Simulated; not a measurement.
In PBE in a plane-wave PAW code, CaSi$_{2}$ in the trigonal phase (P-3m1; Ca on 1a, Si on 2d) relaxes to a = 3.891 Å, c = 4.939 Å. Against the elements it lies at -0.37 eV/atom, with no fitted shifts.

Electronic character: metallic (no gap).

An equation-of-state fit gives a bulk modulus of 56.3 GPa.

The workflow started from an entry of the Crystallography Open Database (COD). Its standing as an ambient phase is unchecked. The cell was relaxed with PBE under the symmetry of its start; its stability against distortions is not shown here. The references are the lowest solids computed at this level, not always the standard phases.

Potentials: the later of the program's two PAW sets.
